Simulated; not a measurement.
**How far is this YF from the hull?**

Theory: DFT PBE+D3(BJ), scalar-relativistic, plane waves, PAW. All cells share a 420 eV cutoff and Γ-centred k meshes spaced at most about 0.3 Å⁻¹ (about 0.25 or finer for metals, 2π included). No spin polarisation.

Formation energies are uncorrected and refer to the elements' standard structures at the same level (F₂ as a molecule).

Temperature and zero-point effects are left out.

The competitors are the elements and 1 reference phase of this chemical system (from databases or known types: YF3), relaxed at the same level; other known phases may be missing.

The candidate was reached from: sheets of the BeP type stacked, one a cell.

```cif
data_structure
_symmetry_space_group_name_H-M 'P-3m1'
_symmetry_Int_Tables_number 164
_cell_length_a 3.6923
_cell_length_b 3.6923
_cell_length_c 6.5285
_cell_angle_alpha 90.000
_cell_angle_beta 90.000
_cell_angle_gamma 120.000
_cell_volume 77.08
loop_
_atom_site_label
_atom_site_type_symbol
_atom_site_symmetry_multiplicity
_atom_site_Wyckoff_symbol
_atom_site_fract_x
_atom_site_fract_y
_atom_site_fract_z
_atom_site_occupancy
Y1 Y 2 d 0.33333 0.66667 0.72224 1
F1 F 2 d 0.33333 0.66667 0.10745 1
```

Task: Is it stable, and against what?

Result: Not stable. Its formation energy is -2.447 eV/atom. The lowest competing mixture at this composition is this:

| phase | space group | source | share of atoms | ΔE_f (eV/atom) |
| --- | --- | --- | --- | --- |
| Y | - | element | 0.3333 | -0.0003 |
| YF3 | Pnma (No. 62) | Materials Project | 0.6667 | -4.168 |

The lowest database cell of Y (-0.0003) lies slightly below the reference, hence the non-zero entry.

The mixture lies at -2.779 eV/atom, and the candidate lies 0.33 eV/atom above it. The candidate matches no cell in the subsets of the Crystallography Open Database and the Materials Project at hand. A phase this far over the hull is unlikely to be made.
